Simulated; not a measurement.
A starting guess for Pt:

```xyz
1
Lattice="0.0000 1.9600 1.9600 1.9600 0.0000 1.9600 1.9600 1.9600 0.0000" Properties=species:S:1:pos:R:3 pbc="T T T"
Pt     0.0000     0.0000     0.0000
```

Problem. What pressure does the unnamed program at the r²SCAN+D4 level (PAW) find here?

Solution. 1.9 GPa.

Problem. Cell and atoms are relaxed under the start's symmetry. What changes?

Solution. The volume grows by 0.7 % and the energy changes by -1 meV/atom; space group Fm-3m. Structure at the end of this first relaxation, on a 14×14×14 k-mesh:
```xyz
1
Lattice="0.0000 1.9644 1.9644 1.9644 0.0000 1.9644 1.9644 1.9644 0.0000" Properties=species:S:1:pos:R:3 pbc="T T T"
Pt     0.0000     0.0000     0.0000
```

The r²SCAN+D4 relaxation kept the symmetry of its start. No spin polarisation was allowed. The pairwise dispersion correction was not fitted to metals. Scalar-relativistic: spin–orbit coupling is off unless named, which matters more the heavier the elements.

Potentials: the later of the program's two PAW sets.
